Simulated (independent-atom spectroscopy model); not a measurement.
## X-ray reflectivity of Ag / MgF₂ / Hf / SrTiO₃

Calculated: specular X-ray reflectivity by Parratt recursion with Névot-Croce roughness and Henke factors; no beam divergence or background; θ is the grazing angle of incidence, not 2θ. Photon energy 10000 eV; layers from the top.

```
 layer  density (g/cm³)  thickness (nm)  roughness of its top (nm)
    Ag            10.33            2.22                       0.74
  MgF₂             2.69            5.11                       0.74
    Hf             12.5             2.5                       0.15
SrTiO₃             5.12       substrate                       0.83
```

```
θ (°)  log₁₀ R
  0.1    -0.02
 0.15    -0.04
  0.2    -0.06
 0.25    -0.20
  0.3    -1.01
 0.35    -2.71
  0.4    -1.40
 0.45    -1.14
  0.5    -1.11
 0.55    -1.21
  0.6    -1.42
 0.65    -1.76
  0.7    -2.31
 0.75    -3.47
  0.8    -3.34
 0.85    -2.70
  0.9    -2.51
 0.95    -2.50
    1    -2.59
 1.05    -2.77
  1.1    -3.03
 1.15    -3.37
  1.2    -3.80
 1.25    -4.28
  1.3    -4.40
 1.35    -4.21
  1.4    -4.07
 1.45    -4.02
  1.5    -4.04
 1.55    -4.11
  1.6    -4.21
 1.65    -4.31
  1.7    -4.38
 1.75    -4.41
  1.8    -4.42
 1.85    -4.44
  1.9    -4.48
 1.95    -4.53
    2    -4.61
 2.05    -4.69
```

The reflectivity stays below one half from 0.3° on. Away from its ends the grid shows 3 minima deeper than 0.02 in log₁₀ R, and log₁₀ R is -4.7 at 2.05°.
